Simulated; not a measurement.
CrN$_{2}$ in space group Pnnm (No. 58; Cr on 2a, N on 4g), the unnamed program at the PBEsol level (PAW), all energies at zero smearing, with the estimated change up to a 700 eV cutoff added, with one set of potentials and settings (totals compare only within such a set). Cell of 6 atoms (2 Cr, 4 N): -8213.452 eV.

| element | reference phase | E (eV/atom) |
|---|---|---|
| Cr | Im-3m, 1 atoms in the cell | -3349.1978 |
| N | P2_13, 8 atoms in the cell | -378.4882 |

Formation energy per atom, worked out: (-8213.452 − 2×(-3349.1978) − 4×(-378.4882))/6 = -0.184 eV/atom (-18 kJ per mol of atoms), at 0 K, without zero-point energy or fitted corrections.

The workflow started from a Materials Project entry (that database holds measured and hypothetical structures alike); the Crystallography Open Database copy checked does not list it. Its standing as an ambient phase is unchecked. Symmetry was held in the PBEsol relaxation; its stability against distortions is not shown here. Magnetic state: ferromagnetic, chosen from 5 collinear starts compared on coarse meshes (ties went to the first, and starts can fall back to one state), not a proven ground state. No Hubbard U is applied. The references are the lowest solids computed at this level, not always the standard phases (solids in place of the gases).

Potentials: the later of the program's two PAW sets.
